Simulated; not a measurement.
Data sheet: Al2ZnSe4 (DFT)

Al2ZnSe4:
```
CELL_PARAMETERS angstrom
     -2.79781     2.79781     5.44825
      2.79781    -2.79781     5.44825
      2.79781     2.79781    -5.44825
ATOMIC_POSITIONS crystal
  Al 0.25000 0.75000 0.50000
  Al 0.50000 0.50000 0.00000
  Zn 0.00000 0.00000 0.00000
  Se 0.39295 0.88069 0.01077
  Se 0.11931 0.13008 0.51227
  Se 0.86992 0.38219 0.98923
  Se 0.61781 0.60705 0.48773
```

Space group I-4 (No. 82); conventional cell a = 5.596 Å, b = 5.596 Å, c = 10.897 Å, α = 90.00°, β = 90.00°, γ = 90.00°.

Method: the unnamed program at the HSE06 level (PAW). The cell and atoms are relaxed at this level. Other levels are named where they apply.

### Cell and energy

```yaml
volume_per_atom: 24.37 Å³
density: 4.24 g/cm³
```

### Electronic structure

```yaml
band_gap: 3.27 eV (smallest direct gap 3.27 eV)
valence_band_maximum: on the S0–Γ line, 98 % of the way from S0 (k = -0.007, 0.007, -0.007)
conduction_band_minimum: at Γ
```

### Mechanics

```yaml
Bulk modulus (Birch–Murnaghan fit): 41.9 GPa
Pressure derivative B′: 4.2
```

### Charges

```yaml
bader_charges: Al +2.20, Zn +0.85, Se -1.31 e
```

The first step of the workflow began from a Materials Project structure, measured or hypothetical; the Crystallography Open Database files this formula in space group No. 82, but the cells were not matched. Whether it is the stable phase at ambient conditions was not checked. The cell was relaxed with HSE06 under the symmetry of its start; its stability against distortions is not shown here. The hybrid was solved on a coarse mesh, the path and, where they were found, the r²SCAN edge points; its band edges are the extreme levels among these. Scalar-relativistic: spin–orbit coupling is off unless named, which matters more the heavier the elements.

Potentials: the later of the program's two PAW sets.
